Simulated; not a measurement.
Problem. Each is relaxed and computed with r²SCAN (plane waves, PAW). Which is the only metal?
A. Rb2P2Pd, Cmcm (Rb on 4c, Rb on 4c, P on 8g, Pd on 4a)
B. Li2CeP2, P-3m1 (Li on 2d, Ce on 1a, P on 2d)
C. CsZn4P3, P4/mmm (Cs on 1b, Zn on 4i, P on 2h, P on 1a)
D. CoMoP, Pnma (Co on 4c, Mo on 4c, P on 4c)

Solution. D, CoMoP, Pnma (Co on 4c, Mo on 4c, P on 4c). CoMoP: metal; CsZn4P3: gap 0.39 eV (direct); Li2CeP2: gap 0.92 eV (indirect); Rb2P2Pd: gap 1.25 eV (indirect). The 4f shell is in the valence, and the state reached may lie above the lowest one. Standing as an ambient phase not checked: CoMoP, Pnma (Co on 4c, Mo on 4c, P on 4c); CsZn4P3, P4/mmm (Cs on 1b, Zn on 4i, P on 2h, P on 1a); Li2CeP2, P-3m1 (Li on 2d, Ce on 1a, P on 2d); Rb2P2Pd, Cmcm (Rb on 4c, Rb on 4c, P on 8g, Pd on 4a). All cells were relaxed under the symmetry of their starts (and spin orders); stability against distortions was not tested throughout. Rows with no word on spin ran without spin polarisation. No Hubbard U is applied. Spin–orbit coupling is left out wherever it is not named.

Potentials: the later of the program's two PAW sets.
